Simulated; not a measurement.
Simulated powder pattern, Co Kα, λ = 1.79026 Å (kinematic, ideal powder, no thermal factors, no anomalous dispersion; the 30 strongest lines at most, above 1 %, up to 2θ = 90°):

```
2θ (°)  d (Å)  I/Imax (%)
------  -----  ----------
21.64   4.769         6.5
33.77   3.082          58
40.95   2.559         5.1
44.09   2.385          21
48.93   2.162         100
51.69   2.053          48
52.09   2.039          48
52.63   2.019          37
57.56   1.859         1.3
58.93   1.820          15
68.53   1.590         4.2
68.76   1.585         2.9
70.57   1.550         3.5
71.03   1.541          11
74.47   1.479         3.5
76.45   1.447          17
77.21   1.435          32
84.74   1.328          10
87.41   1.295         5.2
```

The pattern belongs to a structure relaxed with DFT-PBEsol with PAW potentials.

Task: Which of these materials gives this?
A. BW, rock salt
B. Si, Cmcm (Si on 8f, Si on 8f, Si on 8f)
C. CoW, Cmcm (W on 4c, Co on 4c)
D. Co, hcp (Mg type)

Result: C, CoW, Cmcm (W on 4c, Co on 4c)

Task: Give the lattice parameters.

Result: a = 2.656 Å, b = 9.539 Å, c = 4.038 Å.

The start of the workflow was typed in or built on a structure type; neither database checked (COD, Materials Project) lists it. Whether it is the stable phase at ambient conditions was not checked. Symmetry was held in the PBEsol relaxation; whether a distortion lowers the energy is not shown. The workflow began spin-polarised and lost its moments. Axis ratios of metals converge slowly with the k-mesh, so a and c are less sure than the volume. Spin–orbit coupling is left out wherever it is not named.

Potentials: the earlier of the program's two PAW sets. The files were generated under PBE; for other functionals the program regenerates the frozen cores, and for LDA and PBEsol the local potential too.
